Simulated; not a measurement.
An input:

Input:
```yaml
crystal:
  lattice:
    - [4.0689874822, 0.0, 0.0]
    - [0.0, 5.7419329831, 0.0]
    - [0.0, 0.0, 39.0]
  periodic: [true, true, false]
  atoms:
    - { symbol: Ge, position: [0.75, 0.878704946, 0.4490512158] }
    - { symbol: Ge, position: [0.25, 0.121295054, 0.4490512158] }
    - { symbol: Ge, position: [0.25, 0.37579914, 0.5] }
    - { symbol: Ge, position: [0.75, 0.62420086, 0.5] }
    - { symbol: Ge, position: [0.75, 0.878704946, 0.5509487842] }
    - { symbol: Ge, position: [0.25, 0.121295054, 0.5509487842] }
    - { symbol: H, position: [0.75, 0.7236134123, 0.416344503] }
    - { symbol: H, position: [0.25, 0.2763865877, 0.416344503] }
    - { symbol: H, position: [0.75, 0.7236134123, 0.583655497] }
    - { symbol: H, position: [0.25, 0.2763865877, 0.583655497] }
kpoints:
  mp_grid: { grid: [8, 6, 1] }
basis: { xc_grid: 2 }
hamiltonian:
  xc: pbe
  pseudopotentials: { kind: paw }
scf:
  occupations: { method: gaussian, width: 0.01 }
relax:
  f_tol: 0.002
  max_steps: 80
  cell: { stress_2d_tol: 0.01 }
output:
  eigenvalues: true
```

**Question.** How many symmetry operations and irreducible k-points will the run report?

**Answer.** 8 operations, 20 of 48 k-points.

**Question.** With a cutoff of 420 eV, how many plane waves at Γ?

**Answer.** 17849.

It took about 2.7 core-minutes (a rough figure) on shared server cores.

Space group Pmma (H-ended (110) sheet of 3 planes). The layer was typed in or built on a layer type; whether it exists free-standing was not checked. The PBE relaxation kept the symmetry of its start; whether a distortion lowers the energy is not shown.

Potentials: the later of the program's two PAW sets.

The program is a plane-wave DFT code.
